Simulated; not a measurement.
TiCo:
```xyz
2
Lattice="2.9887 0.0000 0.0000 0.0000 2.9887 0.0000 0.0000 0.0000 2.9887" Properties=species:S:1:pos:R:3 pbc="T T T"
Ti     0.0000     0.0000     0.0000
Co     1.4943     1.4943     1.4943
```
The run started spin-polarised and ended ferrimagnetic, with the Ti moment opposite to that of Co.

Relaxed with r²SCAN. Special points in fractions of this cell's reciprocal vectors: Γ (0.000, 0.000, 0.000); X (0.000, 0.500, 0.000); M (0.500, 0.500, 0.000); R (0.500, 0.500, 0.500).

Problem. List the band energies nearest the Fermi level at these points for r²SCAN in a plane-wave PAW code.

Solution. In eV from the Fermi level; about four levels below and three above (degenerate sets whole), none deeper than 8.9 eV; points with the same levels are listed once.

| k | below | above |
|---|---|---|
| Γ ↑ | -4.73 -4.73 -2.35 -2.35 -2.35 | 0.57 0.57 2.91 2.91 2.91 |
| X ↑ | -2.51 -2.51 -2.05 -1.24 -0.29 | 0.87 0.87 2.53 |
| M ↑ | -3.15 -3.15 -2.38 -1.28 | 0.63 0.63 1.32 |
| R ↑ | -2.36 -2.36 -2.07 -2.07 -2.07 | 3.70 3.70 6.96 |
| Γ ↓ | -3.41 -3.41 -1.41 -1.41 -1.41 | 1.62 1.62 2.88 2.88 2.88 |
| X ↓ | -1.52 -1.52 -1.14 -0.97 -0.92 | 0.68 0.68 1.53 |
| M ↓ | -4.41 -3.99 -2.44 -2.44 | 0.20 0.20 1.09 |
| R ↓ | -2.54 -2.54 -2.54 -2.35 -2.35 -2.35 | 1.13 1.13 3.24 3.24 |

Space group Pm-3m (CsCl type). The r²SCAN relaxation kept the symmetry of its start. Magnetic state: ferrimagnetic, chosen from 4 collinear starts compared on coarse meshes (ties went to the first, and starts can fall back to one state), not a proven ground state. Other orbital occupations within this spin state were not tried. For itinerant 3d metals, meta-GGAs of the SCAN family and hybrids are commonly reported to give too large moments.

Potentials: the later of the program's two PAW sets.
